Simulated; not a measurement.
Input file for the program:

Input:
```yaml
crystal:
  lattice:
    - [-3.262937493, 3.262937493, 2.7198087627]
    - [3.262937493, -3.262937493, 2.7198087627]
    - [3.262937493, 3.262937493, -2.7198087627]
  atoms:
    - { symbol: Zr, position: [0.0, 0.0, 0.0] }
    - { symbol: Ti, position: [0.75, 0.25, 0.5] }
    - { symbol: Ti, position: [0.25, 0.75, 0.5] }
    - { symbol: Ga, position: [0.3050894285, 0.3050894285, 0.6101788569] }
    - { symbol: Ga, position: [0.6949105715, 0.6949105715, 0.3898211431] }
    - { symbol: Ga, position: [0.3050894285, 0.6949105715, 0.0] }
    - { symbol: Ga, position: [0.6949105715, 0.3050894285, 0.0] }
kpoints:
  mp_grid: { grid: [10, 10, 10] }
hamiltonian:
  xc: r2scan
  pseudopotentials: { paw: { folder: ./paw }, kind: paw }
scf:
  occupations: { method: gaussian, width: 0.1 }
relax:
  f_tol: 0.01
  max_steps: 60
  cell: { stress_tol: 0.015 }
output: { eigenvalues: true }
```

Output (shortened):

```
Pseudopotential: Zr, paw, valence charge 12
Pseudopotential: Ti, paw, valence charge 12
Pseudopotential: Ga, paw, valence charge 13
Functional definition: r2SCAN
Crystal: 7 atoms, lattice volume = 115.829 Å³
Basis set: ecut = 500 eV, 2893 PW (Γ), exchange–correlation on 160×160×160 points (64 copies of the dense FFT grid, shifted against one another)
Bands: 53, of which v1, the nominal top of the filled ones, is band 44 counted from 1 (43 counted from 0)
Symmetry: 16 space group operations
Space group: I4/mmm (ITA 139), of the structure as read, at distance tolerance 4.9e-5 Å
k-points: 102 of 1000
SCF iter   1: F=—  HF=-24369.602562 eV  |F-HF|=—  |Δ(HF+E_count)|=         —  Δρ=4.69e-2  dr2=5.37e0  dr2_τ=6.83e-2  ethr=3.10e-3  ⟨swp⟩=5.8  Hψ=17120  notcnv=0
preconditioner: auto → Kerker (q_TF=auto, 2.606 Å⁻¹)
SCF iter   2: F=—  HF=-24369.066645 eV  |F-HF|=—  |Δ(HF+E_count)|=   5.36e-1  Δρ=3.27e-2  dr2=1.26e0  dr2_τ=6.35e-2  ethr=3.10e-3  ⟨swp⟩=2.1  Hψ=10200  notcnv=0  defer=220
SCF iter   3: F=—  HF=-24369.088559 eV  |F-HF|=—  |Δ(HF+E_count)|=   2.19e-2  Δρ=1.81e-2  dr2=9.19e-1  dr2_τ=1.85e-2  ethr=1.43e-3  ⟨swp⟩=3.7  Hψ=10644  notcnv=0  defer=220
SCF iter   4: F=—  HF=-24369.034318 eV  |F-HF|=—  |Δ(HF+E_count)|=   5.42e-2  Δρ=4.36e-3  dr2=3.40e-2  dr2_τ=1.55e-3  ethr=1.04e-3  ⟨swp⟩=2.6  Hψ=7878  notcnv=0  defer=220
SCF iter   5: F=—  HF=-24369.026186 eV  |F-HF|=—  |Δ(HF+E_count)|=   8.13e-3  Δρ=3.04e-3  dr2=8.99e-3  dr2_τ=4.55e-4  ethr=3.86e-5  ⟨swp⟩=2.1  Hψ=9899  notcnv=0  defer=214
SCF iter   6: F=—  HF=-24369.025996 eV  |F-HF|=—  |Δ(HF+E_count)|=   1.90e-4  Δρ=9.82e-4  dr2=1.38e-3  dr2_τ=2.34e-5  ethr=1.02e-5  ⟨swp⟩=2.6  Hψ=7881  notcnv=0  defer=214
SCF iter   7: F=—  HF=-24369.026077 eV  |F-HF|=—  |Δ(HF+E_count)|=   8.12e-5  Δρ=3.04e-4  dr2=1.14e-4  dr2_τ=4.75e-6  ethr=1.57e-6  ⟨swp⟩=2.0  Hψ=8463  notcnv=0  defer=214
SCF iter   8: F=—  HF=-24369.026085 eV  |F-HF|=—  |Δ(HF+E_count)|=   7.17e-6  Δρ=6.49e-5  dr2=9.18e-6  dr2_τ=7.87e-7  ethr=1.29e-7  ⟨swp⟩=2.0  Hψ=9311  notcnv=0  defer=214
SCF iter  11: F=-24369.026090 eV  HF=-24369.026090 eV  |F-HF|=4.66e-10  |Δ(HF+E_count)|=   2.42e-8  Δρ=2.50e-6  dr2=7.31e-9  dr2_τ=3.30e-10  ethr=1.14e-10  ⟨swp⟩=3.9  Hψ=15318  notcnv=0
SCF 1 converged in 11 iterations: F = -24369.026090 eV  dr2 = 7.31e-9
relax step   1: F+E_penalty+E_count = -24369.02608952 eV  Δ(F+E_penalty+E_count) = +0.000e0 eV  max|allowed force component| = 6.202e-3 eV/Å  Δτ_max = 0.0000 Å  P = -0.009 GPa  Ω = 115.829 Å³  (11 SCF iters, dr2 threshold 1.00e-7 eV, accepted)
Crystal: 7 atoms, lattice volume = 115.836 Å³
Basis set: ecut = 500 eV, 2917 PW (Γ), exchange–correlation on 160×160×160 points (64 copies of the dense FFT grid, shifted against one another)
iter 1 solved again at ethr=1.17e-7 eV; its pass at ethr=3.10e-3 eV (dr2=1.03e-4 eV) is discarded
SCF iter   1: F=—  HF=-24369.025992 eV  |F-HF|=—  |Δ(HF+E_count)|=         —  Δρ=2.85e-4  dr2=1.13e-4  dr2_τ=1.27e-4  ethr=1.17e-7  ⟨swp⟩=2.0  Hψ=21660  notcnv=0
preconditioner: auto → Kerker (q_TF=auto, 2.606 Å⁻¹)
SCF iter   2: F=—  HF=-24369.026167 eV  |F-HF|=—  |Δ(HF+E_count)|=   1.75e-4  Δρ=1.44e-4  dr2=2.08e-5  dr2_τ=2.02e-6  ethr=1.17e-7  ⟨swp⟩=2.0  Hψ=9488  notcnv=0
SCF iter   3: F=—  HF=-24369.026160 eV  |F-HF|=—  |Δ(HF+E_count)|=   7.27e-6  Δρ=8.20e-5  dr2=9.55e-6  dr2_τ=3.55e-7  ethr=2.36e-8  ⟨swp⟩=2.0  Hψ=5942  notcnv=0
SCF iter   4: F=—  HF=-24369.026160 eV  |F-HF|=—  |Δ(HF+E_count)|=   4.46e-7  Δρ=2.76e-5  dr2=1.33e-6  dr2_τ=4.35e-8  ethr=1.09e-8  ⟨swp⟩=2.1  Hψ=6737  notcnv=0
SCF iter   5: F=—  HF=-24369.026161 eV  |F-HF|=—  |Δ(HF+E_count)|=   9.09e-8  Δρ=1.32e-5  dr2=1.66e-7  dr2_τ=2.90e-9  ethr=1.51e-9  ⟨swp⟩=2.1  Hψ=8651  notcnv=0
SCF iter   6: F=-24369.026161 eV  HF=-24369.026161 eV  |F-HF|=1.48e-8  |Δ(HF+E_count)|=   3.18e-8  Δρ=3.03e-6  dr2=1.18e-8  dr2_τ=2.43e-10  ethr=5.13e-11  ⟨swp⟩=4.1  Hψ=19104  notcnv=0
SCF 2 converged in 6 iterations: F = -24369.026161 eV  dr2 = 1.18e-8
relax step   2: F+E_penalty+E_count = -24369.02616052 eV  Δ(F+E_penalty+E_count) = -7.100e-5 eV  max|allowed force component| = 4.341e-3 eV/Å  Δτ_max = 0.0014 Å  P = +0.022 GPa  Ω = 115.836 Å³  energy of the carried Pulay correction = +1.165e-5 eV  (6 SCF …
Crystal: 7 atoms, lattice volume = 115.846 Å³
iter 1 solved again at ethr=1.33e-8 eV; its pass at ethr=3.10e-3 eV (dr2=1.17e-5 eV) is discarded
SCF iter   1: F=—  HF=-24369.026154 eV  |F-HF|=—  |Δ(HF+E_count)|=         —  Δρ=1.01e-4  dr2=1.30e-5  dr2_τ=1.58e-5  ethr=1.33e-8  ⟨swp⟩=2.0  Hψ=21632  notcnv=0
preconditioner: auto → Kerker (q_TF=auto, 2.606 Å⁻¹)
SCF iter   2: F=—  HF=-24369.026175 eV  |F-HF|=—  |Δ(HF+E_count)|=   2.09e-5  Δρ=5.21e-5  dr2=2.71e-6  dr2_τ=2.03e-7  ethr=1.33e-8  ⟨swp⟩=2.0  Hψ=9471  notcnv=0
SCF iter   3: F=—  HF=-24369.026175 eV  |F-HF|=—  |Δ(HF+E_count)|=   2.91e-7  Δρ=2.89e-5  dr2=1.27e-6  dr2_τ=5.29e-8  ethr=3.08e-9  ⟨swp⟩=2.0  Hψ=6002  notcnv=0
SCF iter   4: F=—  HF=-24369.026175 eV  |F-HF|=—  |Δ(HF+E_count)|=   3.07e-8  Δρ=9.81e-6  dr2=1.75e-7  dr2_τ=5.02e-9  ethr=1.44e-9  ⟨swp⟩=2.2  Hψ=6823  notcnv=0
SCF iter   5: F=—  HF=-24369.026175 eV  |F-HF|=—  |Δ(HF+E_count)|=   1.05e-8  Δρ=4.74e-6  dr2=2.09e-8  dr2_τ=3.90e-10  ethr=1.99e-10  ⟨swp⟩=2.0  Hψ=8536  notcnv=0
SCF iter   6: F=-24369.026175 eV  HF=-24369.026175 eV  |F-HF|=9.46e-11  |Δ(HF+E_count)|=   2.78e-9  Δρ=8.44e-7  dr2=1.14e-9  dr2_τ=3.63e-11  ethr=9.55e-12  ⟨swp⟩=4.0  Hψ=19104  notcnv=0
SCF 3 converged in 6 iterations: F = -24369.026175 eV  dr2 = 1.14e-9
relax step   3: F+E_penalty+E_count = -24369.02617476 eV  Δ(F+E_penalty+E_count) = -1.424e-5 eV  max|allowed force component| = 9.488e-5 eV/Å  Δτ_max = 0.0005 Å  P = -0.002 GPa  Ω = 115.846 Å³  energy of the carried Pulay correction = +6.211e-7 eV  (6 SCF …
Crystal: 7 atoms, lattice volume = 115.846 Å³
iter 1 solved again at ethr=5.13e-8 eV; its pass at ethr=3.10e-3 eV (dr2=4.52e-5 eV) is discarded
SCF iter   1: F=—  HF=-24369.026172 eV  |F-HF|=—  |Δ(HF+E_count)|=         —  Δρ=2.03e-5  dr2=9.75e-9  dr2_τ=4.42e-9  ethr=5.13e-8  ⟨swp⟩=3.0  Hψ=32431  notcnv=0
preconditioner: auto → Kerker (q_TF=auto, 2.606 Å⁻¹)
SCF iter   2: F=—  HF=-24369.026173 eV  |F-HF|=—  |Δ(HF+E_count)|=   1.81e-6  Δρ=1.03e-5  dr2=3.02e-9  dr2_τ=2.46e-8  ethr=1.11e-11  ⟨swp⟩=3.0  Hψ=11034  notcnv=0
SCF iter   3: F=—  HF=-24369.026174 eV  |F-HF|=—  |Δ(HF+E_count)|=   9.29e-7  Δρ=8.36e-7  dr2=1.28e-9  dr2_τ=1.25e-10  ethr=3.43e-12  ⟨swp⟩=2.0  Hψ=9729  notcnv=0
SCF iter   4: F=—  HF=-24369.026174 eV  |F-HF|=—  |Δ(HF+E_count)|=  5.02e-10  Δρ=2.54e-7  dr2=9.91e-11  dr2_τ=9.78e-12  ethr=1.45e-12  ⟨swp⟩=2.0  Hψ=5945  notcnv=0
SCF iter   5: F=—  HF=-24369.026174 eV  |F-HF|=—  |Δ(HF+E_count)|=  6.18e-11  Δρ=1.77e-7  dr2=3.56e-11  dr2_τ=3.33e-12  ethr=1.00e-12  ⟨swp⟩=1.0  Hψ=5406  notcnv=0
SCF iter   6: F=-24369.026174 eV  HF=-24369.026174 eV  |F-HF|=3.64e-12  |Δ(HF+E_count)|=  1.27e-10  Δρ=3.53e-8  dr2=1.31e-12  dr2_τ=7.88e-14  ethr=1.00e-12  ⟨swp⟩=4.2  Hψ=24701  notcnv=0
SCF 4 converged in 6 iterations: F = -24369.026174 eV  dr2 = 1.31e-12
relax step   4: F+E_penalty+E_count = -24369.02617433 eV  Δ(F+E_penalty+E_count) = +4.284e-7 eV  max|allowed force component| = 8.948e-5 eV/Å  Δτ_max = 0.0000 Å  P = -0.002 GPa  Ω = 115.846 Å³  stress off target by 2.89e-3 GPa  SCF on the basis re-selected at …
basis re-selected at this cell: Δ(F+E_penalty+E_count) = +4.284e-7 eV, ΔP = +0.000 GPa vs the last step
the relaxation is at rest under the 16 symmetry operations that the run kept from its start: a minimum is not shown …
SCF converged after 6 iterations
Stability not checked: this state was not tested for a lower state beside it, because too few of the mixer's solves of this state at the end of the SCF gave a …
Free energy (F): -24369.026174 eV
Harris-Foulkes:  -24369.026174 eV  (|F-HF|=3.64e-12)
Internal energy: -24369.006208 eV  (E = F + TS)
E sigma→0 (E₀):  -24369.016191 eV
Entropy (-TS):   -0.019966 eV (-2.852 meV/atom)
Fermi energy:    13.220177 eV
--- Per-component energies (eV) ---
  E_band       = -437.509845
  E_kinetic    = 1326.259282
  E_local      = -7019.547166  (includes V_loc(G=0)·N_el)
  E_nonlocal   = -173.971750
  E_hartree    = 4136.574596
  E_xc         = -606.836157
  E_vxc        = -760.874458  (∫ρ·V_xc dr)
  E_paw        = -13100.312907  (= ΣΔE_a)
  E_vpaw       = -2128.292976  (= ΣTr[D̂ρ^β])
  E_aug_tail   = 0.000066  (compensation charges beyond the density's cutoff)
  E_vtau       = 45.767940  (kinetic-family band-sum trace: ∫τ·v_τ [+ j·A + Jᵃ·Aᵃ] dr)
  E_ewald      = -8927.888256
  E_core_change = -3.283916  (= ΣΔE_core)
  E_smearing   = -0.019966  (= −TS)
  E_closure    =  0.000000  (closes the sum)
  Σ components = -24369.026174   (vs F -24369.026174, Δ=0.00e0)
  [band-id]    e_kinetic+e_local+e_nonlocal+2·e_hartree+e_vxc+e_vpaw+e_augmentation_tail+e_vtau = -437.509870   (vs E_band -437.509845, Δ=-2.50e-5)
--- Forces (eV/Å), atoms counted from 1 ---
  atom   1  Zr     0.00000000     0.00000000     0.00000000
  atom   2  Ti     0.00000000     0.00000000     0.00000000
  atom   3  Ti     0.00000000     0.00000000     0.00000000
  atom   4  Ga     0.00008948     0.00008948     0.00000000
  atom   5  Ga    -0.00008948    -0.00008948     0.00000000
  atom   6  Ga    -0.00008948     0.00008948     0.00000000
  atom   7  Ga     0.00008948    -0.00008948     0.00000000
  max |Σ_I F_I| component: 3.43e-17 eV/Å
--- Stress (GPa, compression-positive) ---
       -0.002890       0.000000       0.000000
        0.000000      -0.002890       0.000000
        0.000000       0.000000      -0.001435
  P = ⅓ Tr σ = -0.0024 GPa (-0.024 kbar)
--- Band table (eV; the first three rows and the last of 102) ---
  k-point 0: bands = ["-45.8383", "-45.7481", "-37.4909", "-21.2682", "-21.1172", "-21.1172", "-21.0352", "-21.0352", "-20.5957", "-14.8762", "-14.7668", "-14.7668", "-2.0386", "-1.9679", "-1.9399", "-1.9324", "-1.8988", "-1.8988", "-1.8531", "-1.7928", …
  k-point 1: bands = ["-45.8383", "-45.7481", "-37.4909", "-21.2684", "-21.1177", "-21.1171", "-21.0352", "-21.0351", "-20.5957", "-14.8762", "-14.7673", "-14.7668", "-2.0355", "-1.9649", "-1.9393", "-1.9281", "-1.8991", "-1.8977", "-1.8527", "-1.7979", …
  k-point 2: bands = ["-45.8383", "-45.7481", "-37.4909", "-21.2688", "-21.1192", "-21.1170", "-21.0353", "-21.0348", "-20.5957", "-14.8762", "-14.7688", "-14.7669", "-2.0271", "-1.9577", "-1.9384", "-1.9161", "-1.9004", "-1.8946", "-1.8511", "-1.8101", …
  k-point 101: bands = ["-45.8380", "-45.7481", "-37.4908", "-21.2712", "-21.1231", "-21.1231", "-21.0340", "-21.0340", "-20.5961", "-14.8773", "-14.7707", "-14.7707", "-2.0213", "-1.9591", "-1.9416", "-1.9416", "-1.8575", "-1.8575", "-1.8464", "-1.8229", …
--- Relaxed structure (3 steps of the walk, 3 accepted, 1 SCFs on fresh bases) ---
  F+E_penalty+E_count = -24369.02617433 eV   max|allowed force component| = 8.948e-5 eV/Å   (the final SCF, on the basis selected at the relaxed cell)
  cell:  # Å, volume = 115.8462 Å³
    - [-3.2616205630747377, 3.2616205630747377, 2.72241926032616]
    - [3.2616205630747377, -3.2616205630747377, 2.72241926032616]
    - [3.2616205630747377, 3.2616205630747377, -2.72241926032616]
  atoms:
    - { symbol: Zr, position: [0.0, 0.0, 0.0] }
    - { symbol: Ti, position: [0.75, 0.24999999999999994, 0.49999999999999994] }
    - { symbol: Ti, position: [0.24999999999999994, 0.75, 0.49999999999999994] }
    - { symbol: Ga, position: [0.30499864019912454, 0.30499864019912454, 0.6099972803982491] }
    - { symbol: Ga, position: [0.6950013598008753, 0.6950013598008753, 0.3900027196017509] }
    - { symbol: Ga, position: [0.3049986401991245, 0.6950013598008754, 0.0] }
    - { symbol: Ga, position: [0.6950013598008754, 0.3049986401991245, 0.0] }
```

Cost: very roughly 4 core-minutes on shared cores.

The workflow started from a Materials Project entry (that database holds measured and hypothetical structures alike); the Crystallography Open Database copy checked does not list it. Whether it is the stable phase at ambient conditions was not checked. Symmetry was held in the r²SCAN relaxation; whether a distortion lowers the energy is not shown. The run is not spin-polarised. Spin–orbit coupling is left out wherever it is not named.

Potentials: the earlier of the program's two PAW sets. The files were generated under PBE; for other functionals the program regenerates the frozen cores, and for LDA and PBEsol the local potential too.

The program is a plane-wave DFT code.
